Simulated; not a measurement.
Nb2O5:
```cif
data_Nb8O20
_chemical_formula_sum 'Nb8 O20'
_space_group_name_H-M_alt 'C2/c'
_space_group_IT_number 15
_space_group_name_Hall '-C 2yc'
_cell_length_a 12.78559
_cell_length_b 4.88673
_cell_length_c 5.55259
_cell_angle_alpha 90.000
_cell_angle_beta 104.366
_cell_angle_gamma 90.000
loop_
_atom_site_label
_atom_site_type_symbol
_atom_site_symmetry_multiplicity
_atom_site_Wyckoff_symbol
_atom_site_fract_x
_atom_site_fract_y
_atom_site_fract_z
_atom_site_occupancy
Nb1 Nb 8 f 0.35937 0.25858 0.24566 1
O1 O 8 f 0.20564 0.07039 0.12798 1
O2 O 4 e 0.00000 0.10579 0.75000 1
O3 O 8 f 0.38931 0.05206 0.52347 1
```
(The calculation used a cell of 14 atoms; values per cell refer to that cell.)

Relaxed at zero pressure with DFT-PBEsol with PAW potentials.

Q: The volume is raised by 6 % and shape and atoms relax at that volume. What pressure results, and how do the axes share the change?

A: -5.7 GPa; a 0.9 %, b 2.0 %, c 2.2 %; the energy rises by 13 meV/atom.

Q: The gap sampled on the k-mesh is 2.62 eV before. And after?

A: 2.45 eV.

Q: Give the new structure.

A: 
Space group C2/c (No. 15); a = 12.904 Å, b = 4.985 Å, c = 5.675 Å, α = γ = 90.00°, β = 102.63°

| atom | site | symmetry | x | y | z |
|---|---|---|---|---|---|
| Nb | 8f | 1 | 0.1429 | 0.2452 | 0.2605 |
| O | 8f | 1 | 0.2043 | 0.0634 | 0.6283 |
| O | 4e | 2 | 0.0000 | 0.1289 | 0.2500 |
| O | 8f | 1 | 0.3839 | 0.0445 | 0.0038 |

The phase is kept; no other phase was compared at this pressure.

The workflow started from a Materials Project entry (that database holds measured and hypothetical structures alike); the Crystallography Open Database files this formula in space group No. 15, but the cells were not matched. Its standing as an ambient phase is unchecked. Symmetry was held in the PBEsol relaxation; its stability against distortions is not shown here. The run is not spin-polarised. Scalar-relativistic: spin–orbit coupling is off unless named, which matters more the heavier the elements.

Potentials: the earlier of the program's two PAW sets. The files were generated under PBE; for other functionals the program regenerates the frozen cores, and for LDA and PBEsol the local potential too.
